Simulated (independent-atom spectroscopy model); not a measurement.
Calculated for a thin film: kinematic factor at the mean atomic weight, Rutherford cross section in the laboratory frame with L'Ecuyer screening, area = atoms × cross section. Energy loss, isotope splitting and nuclear resonances are left out, resolution is ideal, and atoms about as light as the ion give no peak. Conditions: 2 MeV ⁷Li ions, scattering angle 170°.

Task: Which composition gives this spectrum?

```tsv
energy (keV)	relative intensity
615	0.95
1685	100.0
```

In this model the signal per atom, relative to the largest, is 0.0285 for the peak at 615, 1.00 for the peak at 1685.

A. DyMg₅
B. Dy₃Mg
C. Dy₂Mg
D. DyMg₃

Result: B. Assignments: 615 Mg, 1685 Dy. Intensity over signal per atom gives Mg 0.95/0.0285 ≈ 33, Dy 100.0/1.00 ≈ 100, in the ratio 1 : 3.
